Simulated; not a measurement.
NaYS$_{2}$ in space group R-3m (No. 166; Na on 3a, Y on 3b, S on 6c), the unnamed program at the r²SCAN level (PAW). The conduction-band minimum lies at F, with 3 equivalent valleys. Second derivatives d²E/dk² of the lowest band at one valley (eV·Å²), along Cartesian directions:

```json
[
 {"direction": "[100]", "d²E/dk²": "11.83"},
 {"direction": "[010]", "d²E/dk²": "18.66"},
 {"direction": "[001]", "d²E/dk²": "11.02"},
 {"direction": "[110]", "d²E/dk²": "9.320"},
 {"direction": "[101]", "d²E/dk²": "6.764"},
 {"direction": "[011]", "d²E/dk²": "12.15"}
]
```

### Question
Find the principal effective masses, the density-of-states mass and the conductivity mass.

### Answer
Off-diagonal terms follow from H_xy = H[110] − (H_xx + H_yy)/2, and m*/mₑ = 7.620 eV·Å² over each eigenvalue: 0.35, 0.50, 1.8. One valley's DOS mass (m₁m₂m₃)^(1/3) = 0.68, conductivity mass 3/(Σ 1/mᵢ) = 0.55 mₑ.

### Question
What effective density of states Nc follows at 300 K for parabolic valleys?

### Answer
Nc = 2.509e19 × 3 × (0.68)^(3/2) ≈ 4.2e19 cm⁻³.

The workflow started from a Materials Project entry (that database holds measured and hypothetical structures alike); the Crystallography Open Database files this formula in space group No. 166, but the cells were not matched. Whether it is the stable phase at ambient conditions was not checked. Symmetry was held in the r²SCAN relaxation; its stability against distortions is not shown here. No spin polarisation was allowed. Scalar-relativistic: spin–orbit coupling is off unless named, which matters more the heavier the elements.

Potentials: the later of the program's two PAW sets.

Edges and masses are those of Kohn–Sham bands, whose gap is no quasiparticle gap.
